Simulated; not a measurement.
The relaxed structure here is a generated cell of Co: the first start was made by a random draw of sites in a space group, and the end was not matched to a known phase here, so it may be hypothetical. Known forms of Co include space group No. 194.

One stationary structure of Co. Level of theory: PBE (plane waves to 420 eV, PAW, scalar-relativistic).

```cif
data_Co
_chemical_formula_sum 'Co1'
_space_group_name_H-M_alt 'P 1'
_space_group_IT_number 1
_cell_length_a 2.45171
_cell_length_b 2.45171
_cell_length_c 2.30796
_cell_angle_alpha 90.000
_cell_angle_beta 90.000
_cell_angle_gamma 120.000
loop_
_space_group_symop_operation_xyz
  'x, y, z'
loop_
_atom_site_label
_atom_site_type_symbol
_atom_site_fract_x
_atom_site_fract_y
_atom_site_fract_z
_atom_site_occupancy
Co1 Co 0.00000 0.00000 0.00000 1
```

Question: Determine the symmetry and give the standard cell with its independent sites.

Answer: Space group P6/mmm (No. 191); a = b = 2.452 Å, c = 2.308 Å, α = β = 90.00°, γ = 120.00°

```json
[
 {"atom": "Co", "site": "1a", "symmetry": "6/mmm", "x": "0.0000", "y": "0.0000", "z": "0.0000"}
]
```

This is the AFLOW prototype A_hP1_191_a (A_f, as in Sn).

Question: Give the shortest distances between elements (the closest pairs, up to four, under 3.6 Å).

Answer: Co–Co 2.31 Å.

```json
{
 "volume_per_atom": "12.01 Å³",
 "density": "8.15 g/cm³",
 "band_gap": "zero (metallic)",
 "Density of states at the Fermi level": "about 1.6 states/eV/atom (0.05 eV Fermi–Dirac broadening, 22×22×20 k-mesh)",
 "magnetic_moment": "net 1.79 μB/atom, ferromagnetic"
}
```

Spin state reached: ferromagnetic (net 1.79 μB/atom), from parallel starting moments; other spin orders were not run from this start.

The run could not lose the symmetry of its start, so the end can be a saddle point.
